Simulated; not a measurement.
## Sn2GeSe2: balancing the decomposition

The calculation used an electronic-structure code, DFT PBE, scalar-relativistic, plane waves, PAW. All cells share a 420 eV cutoff and Γ-centred k meshes spaced at most about 0.3 Å⁻¹ (about 0.25 or finer for metals, 2π included). No spin polarisation.

The zero of energy is the elements' standard structures at the same level; no fitted shifts are applied. The references include grey tin.

These are static total energies at zero pressure. Weakly bound directions are ill-defined at this level, which has no dispersion term (SnSe Pnma). The reference form of Se is held partly by dispersion forces, which this level lacks.

A trial structure of Sn2GeSe2 (reached from: random cell; relaxed: space group P6/mmm (No. 191), a = 5.234 Å, c = 5.744 Å) has a formation energy of 0.187 eV/atom. At its composition the lowest mixture among the elements and 8 reference phases computed alike (others may be missing) consists of these:

```json
{"phase": "Ge (solid)", "source": "element", "ΔE_f (eV/atom)": "-0.003"}
{"phase": "SnSe (Pnma)", "source": "Materials Project", "ΔE_f (eV/atom)": "-0.438"}
```

The lowest database cell of Ge (-0.003) lies slightly below the reference, hence the non-zero entry.

Q: Write the balanced decomposition and find its energy per atom, per formula unit and per mole of formula units.

A: Balancing Sn, Ge and Se gives Sn2GeSe2 → Ge + 2 SnSe. The left side holds 5 atoms, and the products take 1/5 (Ge) and 4/5 (SnSe) of them. The mixture therefore lies at 1/5 × (-0.003) + 4/5 × (-0.438) = -0.351 eV/atom. The reaction energy is -0.351 − (0.187) = -0.538 eV/atom. Times 5 atoms that is -2.690 eV per Sn2GeSe2, and times 96.485 it is -260 kJ per mole of Sn2GeSe2. Decomposition is downhill, so the trial structure is unstable against this mixture.
